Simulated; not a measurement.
KCd$_{4}$As$_{3}$:
```xyz
8
Lattice="2.2483 1.2980 12.0709 -2.2483 1.2980 12.0709 0.0000 -2.5961 12.0709" Properties=species:S:1:pos:R:3 pbc="T T T"
Cd     0.0000     0.0000     3.2359
Cd     0.0000     0.0000    32.9767
Cd     0.0000     0.0000    10.9183
Cd     0.0000     0.0000    25.2944
As     0.0000     0.0000     8.2583
As     0.0000     0.0000    27.9543
As     0.0000     0.0000     0.0000
K      0.0000     0.0000    18.1063
```

Relaxed with r²SCAN. Special points in fractions of this cell's reciprocal vectors: Γ (0.000, 0.000, 0.000); T (0.500, 0.500, 0.500); H2 (0.826, 0.174, 0.500); H0 (0.500, -0.174, 0.174); L (0.500, 0.000, 0.000); S0 (0.337, -0.337, 0.000); S2 (0.663, 0.000, 0.337); F (0.500, 0.000, 0.500).

List the band energies nearest the Fermi level at these points for r²SCAN (plane waves, PAW).

In eV from the Fermi level; about four levels below and three above (degenerate sets whole), none deeper than 8.9 eV; points with the same levels are listed once.

| k | below | above |
|---|---|---|
| Γ | -0.39 -0.39 -0.38 -0.12 0.00 0.00 | 0.59 1.12 3.48 |
| T | -0.24 -0.24 -0.13 -0.13 | 0.11 1.05 1.10 |
| H2 | -2.64 -1.96 -1.73 -1.69 | 1.96 2.26 2.50 |
| L | -2.34 -1.51 -1.27 -1.09 | 0.71 1.68 2.24 |
| S0 | -2.65 -1.92 -1.76 -1.69 | 1.95 2.38 2.39 |
| F | -2.33 -1.56 -1.05 -1.05 | 0.61 1.69 2.13 |

Space group R-3m. The workflow started from an entry of the Crystallography Open Database (COD, 200 K). Its standing as an ambient phase is unchecked. Symmetry was held in the r²SCAN relaxation; whether a distortion lowers the energy is not shown. The Fermi level of a semimetal is unsure by some 0.05 eV on such meshes. Spin–orbit coupling is left out wherever it is not named.

Potentials: the later of the program's two PAW sets.
